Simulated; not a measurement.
# Sc2C as a free-standing sheet: computed properties

Sc$_{2}$C:
```yaml
crystal:
  lattice:
    - [3.33471, 0.00000, 0.00000]
    - [-1.66735, 2.88794, 0.00000]
    - [0.00000, 0.00000, 31.00000]
  atoms:
    - { symbol: Sc, position: [0.66667, 0.33333, 0.46112] }
    - { symbol: C, position: [0.00000, 0.00000, 0.50000] }
    - { symbol: Sc, position: [0.33333, 0.66667, 0.53888] }
```
The run is spin-polarised; directions of the spins, atom by atom: ↑ 0 ↑.
The layer is periodic in x and y and isolated along z.

Method: plane-wave PAW r²SCAN+D4. Lattice and atoms are relaxed at this level; other levels are named.

### Structure

In-plane lattice: a = 3.335 Å
Distance between the outermost nuclei: 2.41 Å

### Electronic structure

- Electronic character: metallic
- Work function: 3.81 eV

### Magnetism

* **Magnetic order**: ferromagnetic
* **Net moment**: 0.67 μB per atom

Space group P-3m1 (1T M2X-type). The layer was typed in or built on a layer type; whether it exists free-standing was not checked. The r²SCAN+D4 relaxation kept the symmetry of its start; whether a distortion lowers the energy is not shown. Magnetic state: ferromagnetic, not a proven ground state; two antiferromagnetic starts lost their moments and ended higher in energy. Other orbital occupations within this spin state were not tried.

Potentials: the later of the program's two PAW sets.
